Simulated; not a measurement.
Cu$_{2}$Se in space group F-43m (No. 216; Cu on 4c, Cu on 4b, Se on 4a) at seven volumes, the unnamed program at the PBE level (PAW), scaled uniformly. One row is withheld.

| V (Å³/atom) | P (GPa) |
|---|---|
| 14.824 | 10.43 |
| 15.312 | ? |
| 15.801 | 2.88 |
| 16.290 | -0.01 |
| 16.778 | -2.43 |
| 17.267 | -4.46 |
| 17.756 | -6.16 |

Q: Fit the shown pressures and predict the withheld one.

A: P = (3/2)B₀(x^(7/2) − x^(5/2))[1 + (3/4)(B′ − 4)(x − 1)] with x = (V₀/V)^(2/3). Least squares on the six rows gives V₀ = 16.288 Å³/atom, B₀ = 88.0 GPa, B′ = 4.86. At V = 15.312, x = 1.0421 and P = 6.32 GPa. The run itself gave 6.32 GPa.

The workflow started from an entry of the Crystallography Open Database (COD). Its standing as an ambient phase is unchecked. Symmetry was held in the PBE relaxation; whether a distortion lowers the energy is not shown. No spin polarisation was allowed.

Potentials: the later of the program's two PAW sets.
